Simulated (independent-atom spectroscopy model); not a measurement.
## Simulated characterisation of Tb₃Co

Density 8.7 g/cm³ (from a DFT-relaxed cell); formula mass 536 g/mol; mass fractions Tb 89.0 %, Co 11.0 %.

**Ion backscattering.** Simulated ion backscattering from a thin film (Rutherford cross sections with L'Ecuyer screening, mean atomic weights, no energy loss or resonances); ideal resolution, and atoms about as light as the ion give no peak.

Conditions: 2.3 MeV ⁴He ions, scattering angle 170°.

```
energy (keV)  assignment  relative intensity  kinematic factor  cross section (b/sr)
        1756          Co                 5.8            0.7634                 0.716
        2081          Tb               100.0            0.9048                  4.15
```

**Neutron scattering length density.** Calculated from tabulated bound coherent scattering lengths (real part) and cross sections, with absorption scaled as 1/v; nuclear scattering only.

Wavelength 2.5 Å.

- Scattering length density: 2.40 × 10⁻⁶ Å⁻²
- Critical q: 0.0110 Å⁻¹
- Absorption coefficient: 1.46 cm⁻¹
- Incoherent coefficient: 0.0471 cm⁻¹
- N × coherent cross section (no crystal structure): 0.208 cm⁻¹
- 1/e length, absorption and incoherent: 6.63 mm
- X-ray scattering length density at Cu Kα (rₑNΣf₁, Henke): 52.9 × 10⁻⁶ Å⁻²
